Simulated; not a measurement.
Mn3N2:
```
CELL_PARAMETERS angstrom
     -1.46474     1.46474     6.03279
      1.46474    -1.46474     6.03279
      1.46474     1.46474    -6.03279
ATOMIC_POSITIONS crystal
  Mn 0.66241 0.66241 0.00000
  Mn 0.33759 0.33759 0.00000
  Mn 0.00000 0.00000 0.00000
  N  0.83908 0.83908 0.00000
  N  0.16092 0.16092 0.00000
```
The run is spin-polarised; directions of the spins, atom by atom: ↑ ↑ ↑ 0 0.

Relaxed with r²SCAN. Special points in fractions of this cell's reciprocal vectors: Γ (0.000, 0.000, 0.000); X (0.000, 0.000, 0.500); P (0.250, 0.250, 0.250); N (0.000, 0.500, 0.000); M (0.500, 0.500, -0.500); S (0.265, 0.735, -0.265); S0 (-0.265, 0.265, 0.265); R (-0.029, 0.029, 0.500); G (0.500, 0.500, -0.029).

### Question
List the band energies nearest the Fermi level at these points for plane-wave PAW r²SCAN.

### Answer
In eV from the Fermi level; about four levels below and three above (degenerate sets whole), none deeper than 8.9 eV; … stands for higher levels left out; points with the same levels are listed once.

```csv
k,below,above
Γ ↑,-1.75 -1.75 -1.01 -1.01 -0.21,3.31 5.42 …
X ↑,-1.54 -1.25 -0.72 -0.71,1.03 5.03 5.19
P ↑,-1.44 -1.25 -0.73 -0.70,1.03 5.11 5.11
N ↑,-2.08 -1.93 -0.97 -0.55,0.76 2.53 2.65
M ↑,-1.84 -0.90 -0.90 -0.32,4.11 4.24 …
S ↑,-2.33 -2.13 -1.95 -1.45,0.30 0.60 2.06
R ↑,-1.53 -1.28 -0.70 -0.62,1.03 4.76 5.24
Γ ↓,-2.43 -2.43 -1.11 -1.09,0.69 0.69 0.81
X ↓,-3.85 -1.72 -1.41 -1.18,1.12 1.33 2.00
P ↓,-3.92 -1.64 -1.30 -1.30,1.23 1.23 1.71
N ↓,-4.90 -4.90 -1.52 -1.35,0.24 1.16 1.92
M ↓,-2.81 -2.81 -1.61 -0.14,0.34 0.94 1.11 1.11
S ↓,-5.03 -5.02 -4.90 -1.58 -1.30,0.25 1.16 1.95
R ↓,-3.91 -1.71 -1.33 -1.17,1.13 1.24 2.12
```

Space group I4/mmm. The workflow started from a Materials Project entry (that database holds measured and hypothetical structures alike); the Crystallography Open Database copy checked does not list it. Its standing as an ambient phase is unchecked. The r²SCAN relaxation kept the symmetry of its start; its stability against distortions is not shown here. The final state is ferromagnetic, whereas real Mn3N2 is an antiferromagnet; the levels above hold for the ferromagnetic order only. The program gave a warning on the electronic state, which may not be the lowest. No Hubbard U is applied.

Potentials: the later of the program's two PAW sets.
